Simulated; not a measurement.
ZnCdSe2:
```
ZnCdSe2
1.0
    2.03972     1.17763     6.73024
   -2.03972     1.17763     6.73024
    0.00000    -2.35526     6.73024
Zn Cd Se
1 1 2
Direct
  0.49930   0.49930   0.49930
  0.00201   0.00201   0.00201
  0.13029   0.13029   0.13029
  0.61839   0.61839   0.61839
```

Relaxed with LDA. Special points in fractions of this cell's reciprocal vectors: Γ (0.000, 0.000, 0.000); T (0.500, 0.500, 0.500); H2 (0.813, 0.187, 0.500); H0 (0.500, -0.187, 0.187); L (0.500, 0.000, 0.000); S0 (0.344, -0.344, 0.000); S2 (0.656, 0.000, 0.344); F (0.500, 0.000, 0.500).

List the band energies nearest the valence-band maximum at these points for plane-wave PAW LDA.

In eV from the valence-band maximum; about four levels below and three above (degenerate sets whole), none deeper than 8.9 eV; points with the same levels are listed once.

```
k                         below           above
--  ---------------------------  --------------
Γ   -1.06 -1.06 -0.21 0.00 0.00  0.59 2.35 5.55
T       -0.86 -0.86 -0.29 -0.29  1.93 2.74 5.20
H2      -3.15 -2.77 -1.81 -1.69  3.60 3.79 5.32
L       -2.60 -2.49 -1.96 -1.35  3.11 3.92 4.89
S0      -3.27 -2.72 -1.89 -1.67  3.48 4.34 5.00
F       -2.33 -2.29 -1.03 -0.86  2.13 2.70 3.37
```

Space group R3m. The first step of the workflow began from a Materials Project structure, measured or hypothetical; the Crystallography Open Database copy checked does not list it. Whether it is the stable phase at ambient conditions was not checked. The LDA relaxation kept the symmetry of its start; of distortions, only those at the zone centre were tested. Spin–orbit coupling is left out wherever it is not named.

Potentials: the later of the program's two PAW sets.
